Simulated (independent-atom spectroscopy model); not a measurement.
**Angle-resolved photoemission from 0.52 nm CaF₂ on SrTiO₃**

Model calculation of the angle-resolved photoelectron peak ratio of a uniform film on a substrate, with effective attenuation lengths from TPP-2M inelastic mean free paths (nominal band gaps) corrected for elastic scattering by the single-scattering albedo, Dirac-Hartree-Slater cross sections, magic-angle geometry in the dipole approximation. Angles are from the surface normal. Film CaF₂ (2.9 g/cm³) on SrTiO₃ (5.12 g/cm³), photon energy 1486.7 eV, peaks F 1s (film) and O 1s (substrate).

Attenuation lengths: 2.16 nm for the film peak in the film, 2.52 nm for the substrate peak in the film and 1.58 nm in the substrate.

The ratio is R = R∞·[1 − exp(−d/(L_f cos θ))]/exp(−d/(L_s cos θ)), with L_f and L_s the first two lengths and R∞ = 1.844 the ratio of the bulk signals, which holds the third.

```tsv
emission angle (°)	film/substrate ratio
0	0.484
10	0.492
20	0.518
30	0.567
40	0.650
45	0.711
50	0.793
55	0.905
```
